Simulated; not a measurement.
## Relaxation of InSbPt

Theory: DFT PBE, scalar-relativistic, plane waves, PAW. (420 eV cutoff, 8×8×6 k-mesh, Gaussian smearing of 0.10 eV, no spin polarisation)

What was changed: 2 of 4 In sites taken by Sb, cell and atoms relaxed.

Spin–orbit coupling is left out, which can shift energies with elements as heavy as these.

Input:

```yaml
crystal:
  lattice:
    - [3.2798681281, 3.2798681281, 0.0]
    - [-3.2798681281, 3.2798681281, 0.0]
    - [0.0, 0.0, 6.5597362562]
  atoms:
    - { symbol: In, position: [0.5, 0.0, 0.25] }
    - { symbol: Sb, position: [0.0, 0.5, 0.75] }
    - { symbol: In, position: [0.5, 0.0, 0.75] }
    - { symbol: Sb, position: [1.0, 0.5, 0.25] }
    - { symbol: Pt, position: [0.0, 1.0, 0.0] }
    - { symbol: Pt, position: [0.5, 0.5, 0.5] }
basis:
  ecutwfc: 420
kpoints:
  mp_grid: { grid: [8, 8, 6] }
hamiltonian:
  xc: pbe
scf:
  occupations: { method: gaussian, width: 0.1 }
output:
  forces: true
  stress: true
  eigenvalues: true
relax:
  adjacent_minimum: "off"
  f_tol: 0.015
  max_steps: 60
  cell: { stress_tol: 0.15 }
```

F is the free energy. Steps run on the plane waves of an earlier cell, but the last one, and at times one on the way, on a freshly chosen basis, so a repeated geometry can differ a little in energy.

Steps:

```
step F − F(1) (eV) largest force component (eV/Å) V (Å³/atom) P (GPa)
   1         0.0000                           0.000       23.522    -0.10
   2        -0.0045                           0.000       23.458     0.07
   3        -0.0047                           0.000       23.494    -0.05
   4        -0.0047                           0.000       23.494    -0.05
```

Relaxed structure:

```
CELL_PARAMETERS angstrom
3.26151 3.26151 0.00000
-3.26151 3.26151 0.00000
0.00000 0.00000 6.62583
ATOMIC_POSITIONS crystal
In 0.50000 0.00000 0.25000
Sb 0.00000 0.50000 0.75000
In 0.50000 0.00000 0.75000
Sb 0.00000 0.50000 0.25000
Pt 0.00000 0.00000 0.00000
Pt 0.50000 0.50000 0.50000
```

It takes space group P4_2/mmc (No. 131, tetragonal). Conventional cell: a = 4.612 Å, b = 4.612 Å, c = 6.626 Å, α = 90.00°, β = 90.00°, γ = 90.00°. Around In (site symmetry -4m2) lie 4 Pt at 2.84 Å and 4 Sb at 3.26 Å and 2 In at 3.31 Å. Sb (site symmetry -4m2) is surrounded by 4 Pt at 2.84 Å and 4 In at 3.26 Å and 2 Sb at 3.31 Å. Around Pt (site symmetry mmm) lie 4 In at 2.84 Å and 4 Sb at 2.84 Å.

The run converged. The run took roughly 60 core-seconds.